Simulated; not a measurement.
**What settings do to one calculation: Ga started on a Zn site next to Ga started on a Zn site in chalcopyrite ZnSnP2, 32 atoms, charge 0**

unnamed code (PAW, plane waves), atoms fixed. The base input:

```yaml
crystal:
  lattice:
    - [11.243826, -0.000237, -0.000050]
    - [-0.000119, 5.621913, -0.000025]
    - [-0.000050, -0.000050, 11.280960]
  atoms:
    - { symbol: Zn, position: [0.008449, 0.017126, 0.000209] }
    - { symbol: Zn, position: [0.510529, 0.988399, 0.004983] }
    - { symbol: Zn, position: [0.502775, 0.493964, 0.254909] }
    - { symbol: Zn, position: [0.253506, 0.976120, 0.751317] }
    - { symbol: Zn, position: [0.745214, 0.004199, 0.755185] }
    - { symbol: Zn, position: [0.747270, 0.484854, 0.494835] }
    - { symbol: Ga, position: [0.998499, 0.485925, 0.244590] }
    - { symbol: Ga, position: [0.248095, 0.511049, 0.503017] }
    - { symbol: Sn, position: [0.996420, 0.019781, 0.508555] }
    - { symbol: Sn, position: [0.480947, 0.983565, 0.480910] }
    - { symbol: Sn, position: [0.259302, 0.010743, 0.253979] }
    - { symbol: Sn, position: [0.739975, 0.022568, 0.246620] }
    - { symbol: Sn, position: [0.245852, 0.492466, 0.009583] }
    - { symbol: Sn, position: [0.758467, 0.488411, 0.016151] }
    - { symbol: Sn, position: [0.994496, 0.501498, 0.743884] }
    - { symbol: Sn, position: [0.506197, 0.491429, 0.749256] }
    - { symbol: P, position: [0.100545, 0.241001, 0.127944] }
    - { symbol: P, position: [0.608036, 0.238146, 0.111433] }
    - { symbol: P, position: [0.121038, 0.220762, 0.627154] }
    - { symbol: P, position: [0.633669, 0.233052, 0.620307] }
    - { symbol: P, position: [0.401417, 0.742217, 0.113367] }
    - { symbol: P, position: [0.888656, 0.715950, 0.127590] }
    - { symbol: P, position: [0.366707, 0.287241, 0.358698] }
    - { symbol: P, position: [0.878062, 0.242147, 0.377058] }
    - { symbol: P, position: [0.111318, 0.711934, 0.357796] }
    - { symbol: P, position: [0.630413, 0.760781, 0.378779] }
    - { symbol: P, position: [0.362830, 0.279745, 0.878503] }
    - { symbol: P, position: [0.883733, 0.234140, 0.872795] }
    - { symbol: P, position: [0.349768, 0.740467, 0.619432] }
    - { symbol: P, position: [0.855522, 0.727153, 0.634855] }
    - { symbol: P, position: [0.132119, 0.768311, 0.862641] }
    - { symbol: P, position: [0.615757, 0.784718, 0.873223] }
  symmetry: { detect: false }
kpoints:
  mp_grid: { grid: [1, 1, 1], shift: [0.25, 0.25, 0.25] }
hamiltonian:
  xc: pbesol
scf:
  occupations: { method: fermi_dirac, width: 0.01 }
output:
  forces: true
  eigenvalues: true
  stress: true
  populations: true
  eigenstates: { kpoints: [[0.25, 0.25, 0.25]], e_range: [-6.0, 6.0], localisation: true }
```

Command:

```sh
dft run in.yaml --threads 2 --pin off --max-ram 20900MiB --runs-dir r --events-out ev --progress --plain
```

It converged in 10 iterations and 31 s of wall time on 2 threads of an EPYC 7R13 processor, on a host shared with other runs; peak host memory 1.4 GiB; largest force component 4.01 eV/Å, pressure 3.83 GPa. The cutoff was the default, 420 eV. The base isn't a converged reference: it has few k points, and its atoms are unrelaxed. Each run below changes the keys shown and caps the iterations.

| run | changed | ending | iterations | free energy less the base (meV per atom) | rms change of forces (eV/Å) | change of pressure (GPa) | wall time (s, shared host) |
| --- | --- | --- | --- | --- | --- | --- | --- |
| 1 | max_iter 14, width 0.2 eV | converged | 9 | -22.9 | 0.149 | -0.35 | 16 CPU |
| 2 | max_iter 100, k points a 2×2×2 mesh centred on Γ | converged | 11 | -18.0 | 0.181 | -0.37 | 4.2 GPU |
| 3 | xc pbe, width 0.1 eV, max_iter 70 | converged | 12 | other zero | 0.134 | 2.75 | 16 CPU |
| 4 | ecutrho_ratio 3, max_iter 80 | converged | 10 | 0.0 | 0.000 | 0.00 | 13 CPU |
| 5 | accuracy low (cutoff and grids as in the base), n_extra_bands 1, mixing beta 0.2, max_iter 50 | converged | 11 | 0.0 | 0.000 | 0.00 | 15 CPU |
| 6 | ecutrho_ratio 1, max_iter 50, total_charge 6 | converged | 19 | other zero | 0.433 | 8.81 | 20 CPU |

«Other zero»: another functional, charge or dispersion term moves the zero of energy, so the difference says nothing of accuracy.

**Question.** Which changes leave the result alone, and which of the same physical model moves the forces most?

**Answer.** The forces move by under 0.002 eV/Å in runs 4, 5. Run 2 (max_iter 100, k points a 2×2×2 mesh centred on Γ) moves them most among the runs with the same functional, charge and dispersion term, by 0.181 eV/Å.
